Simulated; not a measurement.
# How far is this SmH₃ from the hull?

All numbers below come from an electronic-structure code, DFT PBE, scalar-relativistic, plane waves, PAW, and for the lanthanide a 4f-in-core norm-conserving potential. No spin polarisation.

The zero of energy is the elements' standard structures at the same level (H₂ as a molecule); no fitted shifts are applied.

Temperature and zero-point effects are left out. With hydrogen, zero-point motion can shift formation energies by some tens of meV/atom.

The competitors are the elements and 2 reference phases of this chemical system (from databases or known types: SmH2, SmH3), relaxed at the same level; other known phases may be missing.

The candidate was reached from: LiHg3 type (Fm-3m).

```cif
data_structure
_symmetry_space_group_name_H-M 'Fm-3m'
_symmetry_Int_Tables_number 225
_cell_length_a 5.3132
_cell_length_b 5.3132
_cell_length_c 5.3132
_cell_angle_alpha 90.000
_cell_angle_beta 90.000
_cell_angle_gamma 90.000
_cell_volume 149.99
loop_
_atom_site_label
_atom_site_type_symbol
_atom_site_symmetry_multiplicity
_atom_site_Wyckoff_symbol
_atom_site_fract_x
_atom_site_fract_y
_atom_site_fract_z
_atom_site_occupancy
Sm1 Sm 4 a 0.00000 0.00000 0.00000 1
H1 H 8 c 0.25000 0.75000 0.75000 1
H2 H 4 b 0.50000 0.00000 0.00000 1
```

Q: Where does it stand against these competitors?

A: Not the lowest form: another structure of the same formula lies lower. Its formation energy is -0.520 eV/atom. The lowest competing phase at this composition is this:

```
phase      space group             source  share of atoms  ΔE_f (eV/atom)
 SmH3  P-3c1 (No. 165)  Materials Project          1.0000          -0.573
```

The candidate lies 53 meV/atom above this phase. The guess has relaxed into a known cell: it matches a Materials Project cell. Checks: imaginary modes on a 2×2×2 q mesh (to 220i cm⁻¹). So it is a saddle point, neither stable nor metastable. It has the BiF3 (D0_3) type.

The lanthanide is trivalent by construction, without f bands, f moments or other valences. The reference runs of the other elements, and any phases without the lanthanide, used 420 eV, which shifts energies against them by under 10 meV/atom. The lanthanide's reference is the lowest of its hcp, dhcp and fcc cells.
